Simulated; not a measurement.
MgSiN2:
```
CELL_PARAMETERS angstrom
      5.31179     0.00000     0.00000
      0.00000     6.49958     0.00000
      0.00000     0.00000     5.03004
ATOMIC_POSITIONS crystal
  Mg 0.58486 0.87721 0.98859
  Mg 0.41514 0.12279 0.48859
  Mg 0.91514 0.37721 0.48859
  Mg 0.08486 0.62279 0.98859
  Si 0.06986 0.12544 0.00005
  Si 0.93014 0.87456 0.50005
  Si 0.43014 0.62544 0.50005
  Si 0.56986 0.37456 0.00005
  N  0.60964 0.84440 0.41057
  N  0.39036 0.15560 0.91057
  N  0.89036 0.34440 0.91057
  N  0.10964 0.65560 0.41057
  N  0.54828 0.40462 0.34681
  N  0.45172 0.59538 0.84681
  N  0.95172 0.90462 0.84681
  N  0.04828 0.09538 0.34681
```

Relaxed with PBE.

### Question
Which orbitals make up the states near the band edges in PBE (plane waves, PAW)?

### Answer
Top 1 eV of the valence band: N 2p 94 %. Bottom 1 eV of the conduction band: Mg 3s 38 %, N 2s 35 %, N 2p 9 %, Si 3s 5 %, outside the projected shells 7 %. Projections are on Löwdin-orthogonalised atomic valence shells; empty p or d shells of many metals are not among them.

### Question
Tabulate the density of states.

### Answer
States/eV per cell of 16 atoms, in 0.25 eV bins, energy from the valence-band maximum.

```tsv
E (eV)	total	N 2p	Si 3p	N 2s
-7.86	0.79	0.44	0.02	0.02
-7.61	1.57	0.86	0.08	0.08
-7.36	2.61	1.44	0.18	0.17
-7.11	4.12	2.28	0.35	0.31
-6.86	4.15	2.32	0.42	0.36
-6.61	2.53	1.44	0.29	0.24
-6.36	0.68	0.39	0.09	0.06
-6.11	2.03	1.19	0.31	0.17
-5.86	4.65	2.77	0.86	0.34
-5.61	5.67	3.44	1.17	0.36
-5.36	3.08	1.89	0.68	0.19
-5.11	1.81	1.15	0.55	0.05
-4.86	4.81	3.13	1.34	0.15
-4.61	8.73	5.78	2.12	0.32
-4.36	8.21	5.55	1.85	0.31
-4.11	7.98	5.48	1.79	0.29
-3.86	1.27	0.88	0.21	0.07
-3.61	6.58	4.73	0.80	0.41
-3.36	6.96	5.15	0.85	0.36
-3.11	5.83	4.44	0.61	0.23
-2.86	7.89	6.12	0.67	0.33
-2.61	5.65	4.48	0.40	0.22
-2.36	9.20	7.59	0.62	0.33
-2.11	8.91	7.44	0.55	0.29
-1.86	7.98	6.73	0.42	0.24
-1.61	8.84	7.67	0.40	0.25
-1.36	10.51	9.38	0.37	0.22
-1.11	10.60	9.66	0.28	0.18
-0.86	11.50	10.74	0.16	0.09
-0.61	13.76	12.96	0.16	0.08
-0.36	10.15	9.61	0.11	0.06
-0.11	2.92	2.79	0.03	0.02
0.14	0.00	0.00	0.00	0.00
0.39	0.00	0.00	0.00	0.00
0.64	0.00	0.00	0.00	0.00
0.89	0.00	0.00	0.00	0.00
1.14	0.00	0.00	0.00	0.00
1.39	0.00	0.00	0.00	0.00
1.64	0.00	0.00	0.00	0.00
1.89	0.00	0.00	0.00	0.00
2.14	0.00	0.00	0.00	0.00
2.39	0.00	0.00	0.00	0.00
2.64	0.00	0.00	0.00	0.00
2.89	0.00	0.00	0.00	0.00
3.14	0.00	0.00	0.00	0.00
3.39	0.00	0.00	0.00	0.00
3.64	0.00	0.00	0.00	0.00
3.89	0.00	0.00	0.00	0.00
4.14	0.06	0.00	0.00	0.03
4.39	0.20	0.01	0.00	0.08
4.64	0.35	0.03	0.01	0.13
4.89	0.72	0.07	0.07	0.21
5.14	4.23	0.33	1.40	0.58
5.39	7.78	0.69	2.53	0.87
5.64	7.33	0.71	2.20	0.86
5.89	6.70	0.73	2.05	0.84
6.14	6.16	0.73	1.88	0.81
6.39	5.37	0.72	1.60	0.70
6.64	6.71	0.94	2.08	0.78
6.89	6.00	0.87	1.69	0.61
7.14	6.48	1.00	1.61	0.60
7.39	3.64	0.55	0.97	0.36
7.64	3.91	0.57	1.02	0.41
7.89	6.44	0.93	1.79	0.59
8.14	8.02	1.16	2.27	0.61
8.39	7.64	1.05	1.92	0.52
8.64	7.38	0.96	1.55	0.44
```

Space group Pna2_1. The PBE relaxation kept the symmetry of its start.

Potentials: the earlier of the program's two PAW sets.
